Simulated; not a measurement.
Values for one crystal, relaxed and computed with an electronic-structure code at the LDA level (PAW); other levels are named.

```yaml
volume_per_atom: 13.82 Å³
band_gap: 3.37 eV (indirect)
debye_temperature_from_the_elastic_constants: 490 K
Bulk modulus (Birch–Murnaghan fit): 149 GPa
hill_bulk_and_shear_moduli: 156 and 68.1 GPa
Electronic dielectric constant ε∞ (DFPT): 4.57 (xx = yy), 4.46 (zz)
Poisson's ratio: 0.31
```

Pick the material that matches.
(A) LaOF, P4/nmm (La on 2c, O on 2b, F on 2a)
(B) SrTe, rock salt
(C) SrZrO3, P4mm (Sr on 1b, Zr on 1a, O on 1a, O on 2c)
(D) CeO2, fluorite

C, SrZrO3, P4mm (Sr on 1b, Zr on 1a, O on 1a, O on 2c)

The first step of the workflow began from a Materials Project structure, measured or hypothetical; the Crystallography Open Database copy checked does not list it. COD files the formula under space group No. 62, 63, 221, so this cell is another polymorph or a model. Its standing as an ambient phase is unchecked. Symmetry was held in the LDA relaxation. At this level the phase is dynamically unstable (imaginary phonons). No spin polarisation was allowed. Spin–orbit coupling is left out wherever it is not named.

Potentials: the later of the program's two PAW sets.
